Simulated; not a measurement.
Al structure problem

A model phase of Al is cubic.

Simulated powder pattern, Cu Kα, λ = 1.54184 Å (kinematic, ideal powder, no thermal factors, no anomalous dispersion; the 18 strongest lines at most, above 1 %, up to 2θ = 90°):

| 2θ (°) | I/Imax (%) |
|---|---|
| 32.91 | 100 |
| 47.23 | 70 |
| 58.76 | 24 |
| 69.02 | 11 |
| 78.60 | 30 |
| 87.87 | 23 |

Question: Index the lines and give the lattice centring and cell parameters.

Answer: With 1/d² = (h² + k² + l²)/a², the values of sin²θ stand in the ratios 1 : 2 : 3 : 4 : 5 : 6. These six positions alone would also fit a body-centred cell with a larger by √2 (2 : 4 : 6 : 8 : 10 : 12). The intensities decide, taking one atom per lattice point: the second line is strong (70 %), as fits multiplicities of 6 for (100) and 12 for (110), while a body-centred cell would have 12 for (110) and 6 for (200) and so a much weaker second line. Centring P, a = 2.722 Å, b = 2.722 Å, c = 2.722 Å, α = 90.00°, β = 90.00°, γ = 90.00°. Lines: 32.91° (100), 47.23° (110), 58.76° (111), 69.02° (200), 78.60° (210), 87.87° (211). The structure behind the pattern has space group Pm-3m (No. 221); the lines alone need not fix it.

Cell and atoms are relaxed ones (PBE, not spin-polarised, no dispersion term). The cell is a decorated prototype, which may or may not be a known phase. By spglib and pymatgen, symprec 0.01 Å.
